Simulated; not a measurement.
Monolayer PtAs$_{2}$ (planar pentagonal (Cairo)-type, P4/mbm in the vacuum cell, 6 atoms) under equal strain ε along x and y, atoms relaxed, PBE (plane waves, PAW). Strained cells keep size and symmetry, so buckling is not allowed; words on stability below refer to the unstrained layer.

```json
[
 {"ε (%)": "-4", "tension xx (N/m)": "-8.47"},
 {"ε (%)": "-2", "tension xx (N/m)": "-3.71"},
 {"ε (%)": "0", "tension xx (N/m)": "-0.04"},
 {"ε (%)": "2", "tension xx (N/m)": "2.67"},
 {"ε (%)": "4", "tension xx (N/m)": "?"}
]
```

### Question
Fit the shown tensions and predict the withheld one.

### Answer
A parabola gives σ = -0.02 + 159.8ε + (-1281)ε² N/m, whose slope estimates C11 + C12. At ε = 0.04 that is 4.32 N/m. The run itself gave 4.69 N/m.

The layer was typed in or built on a layer type; whether it exists free-standing was not checked. It is flat by the symmetry kept. The cell was relaxed with PBE under the symmetry of its start; whether a distortion lowers the energy is not shown. The run is not spin-polarised. Scalar-relativistic: spin–orbit coupling is off unless named, which matters more the heavier the elements.

Potentials: the later of the program's two PAW sets.
